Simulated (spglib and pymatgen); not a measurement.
BPO4 in I-4

Space group I-4 (No. 82); a = b = 4.3438 Å, c = 6.6536 Å, α = β = γ = 90.00°

```csv
atom,site,symmetry,x,y,z
B,2d,-4..,0.5000,0.0000,0.2500
P,2a,-4..,0.0000,0.0000,0.0000
O,8g,1,0.2581,0.1387,0.1267
```

Problem. Generate every atomic position in the conventional cell.

Solution. 12 atoms, in fractional coordinates:

```json
[
 {"atom": "B", "x": "0.0000", "y": "0.5000", "z": "0.7500"},
 {"atom": "B", "x": "0.5000", "y": "0.0000", "z": "0.2500"},
 {"atom": "P", "x": "0.0000", "y": "0.0000", "z": "0.0000"},
 {"atom": "P", "x": "0.5000", "y": "0.5000", "z": "0.5000"},
 {"atom": "O", "x": "0.1387", "y": "0.7419", "z": "0.8733"},
 {"atom": "O", "x": "0.2419", "y": "0.3613", "z": "0.6267"},
 {"atom": "O", "x": "0.2581", "y": "0.1387", "z": "0.1267"},
 {"atom": "O", "x": "0.3613", "y": "0.7581", "z": "0.3733"},
 {"atom": "O", "x": "0.6387", "y": "0.2419", "z": "0.3733"},
 {"atom": "O", "x": "0.7419", "y": "0.8613", "z": "0.1267"},
 {"atom": "O", "x": "0.7581", "y": "0.6387", "z": "0.6267"},
 {"atom": "O", "x": "0.8613", "y": "0.2581", "z": "0.8733"}
]
```

Coordinates from mp-3589 of the Materials Project (computed, not measured). Worked out with spglib and pymatgen to 0.01 Å.
